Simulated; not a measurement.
Mg2Ge (anti-fluorite, Fm-3m), r²SCAN (plane waves, PAW). The conduction-band minimum lies at X, with 3 equivalent valleys. Second derivatives d²E/dk² of the lowest band at one valley (eV·Å²), along Cartesian directions:

```
direction  d²E/dk²
---------  -------
[100]        14.26
[010]        40.19
[001]        40.19
[110]        27.23
[101]        27.23
[011]        39.92
```

**Question.** Find the principal effective masses, the density-of-states mass and the conductivity mass.

**Answer.** Off-diagonal terms follow from H_xy = H[110] − (H_xx + H_yy)/2, and m*/mₑ = 7.620 eV·Å² over each eigenvalue: 0.19, 0.19, 0.53. One valley's DOS mass (m₁m₂m₃)^(1/3) = 0.27, conductivity mass 3/(Σ 1/mᵢ) = 0.24 mₑ.

**Question.** What effective density of states Nc follows at 300 K for parabolic valleys?

**Answer.** Nc = 2.509e19 × 3 × (0.27)^(3/2) ≈ 1.1e19 cm⁻³.

The r²SCAN relaxation kept the symmetry of its start; of distortions, only those at the zone centre were tested. Scalar-relativistic: spin–orbit coupling is off unless named, which matters more the heavier the elements.

Potentials: the later of the program's two PAW sets.

Edges and masses are those of Kohn–Sham bands, whose gap is no quasiparticle gap.
